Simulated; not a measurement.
Hf2CF2:
```xyz
5
Lattice="3.2745 0.0000 0.0000 -1.6373 2.8358 0.0000 0.0000 0.0000 37.0000" Properties=species:S:1:pos:R:3 pbc="T T F"
F      0.0000     1.8905    15.9479
Hf     1.6373     0.9453    17.2996
C      0.0000     0.0000    18.5000
Hf     0.0000     1.8905    19.7004
F      1.6373     0.9453    21.0521
```
Free-standing layer in the xy plane with vacuum along z and no interaction between images.

Relaxed with PBE.

Problem. Tabulate the total density of states from DFT-PBE with PAW potentials.

Solution. States/eV per cell of 5 atoms, means over 0.25 eV bins, energy of the bin centre from the Fermi level.

```tsv
E (eV)	total
-7.85	4.96
-7.60	11.21
-7.35	20.24
-7.10	1.85
-6.85	0.00
-6.60	0.00
-6.35	0.00
-6.10	0.00
-5.85	0.00
-5.60	0.00
-5.35	0.00
-5.10	3.74
-4.85	2.68
-4.60	2.27
-4.35	3.21
-4.10	2.67
-3.85	5.44
-3.60	3.71
-3.35	0.28
-3.10	0.00
-2.85	0.00
-2.60	0.00
-2.35	0.32
-2.10	0.64
-1.85	0.72
-1.60	0.79
-1.35	0.86
-1.10	0.94
-0.85	1.09
-0.60	1.15
-0.35	0.66
-0.10	0.96
0.15	1.40
0.40	1.26
0.65	1.40
0.90	1.28
1.15	1.08
1.40	1.14
1.65	2.01
1.90	2.43
2.15	2.40
2.40	3.56
2.65	5.02
2.90	5.84
3.15	4.18
3.40	4.93
```

Space group P-3m1 (M2XT2 MXene (fcc sites)-type). The layer was typed in or built on a layer type; whether it exists free-standing was not checked. Symmetry was held in the PBE relaxation; its stability against distortions is not shown here. No spin polarisation was allowed. Spin–orbit coupling is left out wherever it is not named.

Potentials: the later of the program's two PAW sets.
